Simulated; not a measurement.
Ge₂Mo:
Space group I4/mmm (No. 139); a = b = 3.2973 Å, c = 8.1842 Å, α = β = γ = 90.00°

```
atom  site  symmetry       x       y       z
----  ----  --------  ------  ------  ------
Ge      4e       4mm  0.0000  0.0000  0.3379
Mo      2a     4/mmm  0.0000  0.0000  0.0000
```
(The calculation used a cell of 3 atoms; values per cell refer to that cell.)

Relaxed with PBEsol.

Question: Decompose the optical modes at the zone centre into irreducible representations, and say which are infrared and Raman allowed.

Answer: Point group 4/mmm: Γ_opt = A1g + A2u + Eg + Eu. Infrared: A2u, Eu. Raman: A1g, Eg.

Question: Assign frequencies (DFPT, PBEsol in a plane-wave PAW code).

Answer: Eu 193, Eg 193, A2u 205, A1g 265 cm⁻¹.

The first step of the workflow began from a Materials Project structure, measured or hypothetical; the Crystallography Open Database copy checked does not list it. COD files the formula under space group No. 62, so this cell is another polymorph or a model. Its standing as an ambient phase is unchecked. The cell was relaxed with PBEsol under the symmetry of its start; of distortions, only those at the zone centre were tested. No spin polarisation was allowed. As this level gives no gap, phonon frequencies hold no LO–TO term and depend on the k-mesh and smearing (Fermi–Dirac, 0.1 eV here).

Potentials: the later of the program's two PAW sets.
